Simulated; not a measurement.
# Regular-solution view of (Sb,Bi) in the structure of Sb

Level of theory: DFT PBE, scalar-relativistic, plane waves, PAW. Run with 420 eV cutoff, 8×8×6 k-mesh, Gaussian smearing of 0.10 eV, no spin polarisation.

Reference structure (relaxed):

```
CELL_PARAMETERS angstrom
3.10702 -3.10640 -3.10752
3.10702 -3.10640 3.10752
-3.10304 -6.20881 0.00000
ATOMIC_POSITIONS crystal
Sb 0.33333 0.33333 0.66667
Sb 0.16667 0.16667 0.33333
Sb 0.00000 0.00000 0.00000
Sb 0.83333 0.83333 0.66667
Sb 0.66667 0.66667 0.33333
Sb 0.50000 0.50000 0.00000
```

Bi takes some of the 6 Sb sites (atoms counted from 1 above); cell and atoms relax within the symmetry of each ordered start. Mixing energies are taken at zero smearing, per mixed site, over the two end members in this structure (Pm-3m (221); 29.97 and 35.11 Å³/atom), which needn't be the usual structure of either.

Spin-orbit coupling is left out, which matters for the bands and energies of heavy elements.


```
x(Bi) sites with Bi  ΔH (meV/site)
0.167              6            6.3
0.333            2 6            9.9
0.500          2 3 5           11.0
0.833      1 2 4 5 6            4.4
```

Read these as a regular solution, ΔH = Ω x(1 − x). What Ω does each fraction give, and does one Ω describe them?

```
x(Bi) x(1 − x)  Ω (meV) ideal entropy (k_B/site)
0.167    0.1389       45                     0.451
0.333    0.2222       44                     0.637
0.500    0.2500       44                     0.693
0.833    0.1389       32                     0.451
```

A least-squares fit gives Ω = 43 meV. The values spread by 13 meV, so the parabola is a rough summary: ordered cells differ in their arrangement as well as their fraction, and the curve can be lopsided.

What does that say about mixing at finite temperature?

Ω > 0 means a miscibility gap at low temperature. With ideal entropy the free energy Ωx(1 − x) + k_BT[x ln x + (1 − x) ln(1 − x)] loses its double well at T_c = Ω/2k_B = 250 K. At 1000 K the spinodal, x(1 − x) = k_BT/2Ω, has no solution, so the solution is stable at all fractions. The end members differ by 5.4 % in mean lattice spacing, so strain energy is a likely large part of Ω. The estimate takes small ordered cells for a random alloy and leaves out vibrations, short-range order, melting and other structures, so it gives a scale, not a phase diagram.

Cost: 6 runs of about 27 core-minutes in all, on Intel Xeon Platinum 8488C (Sapphire Rapids) (shared hosts).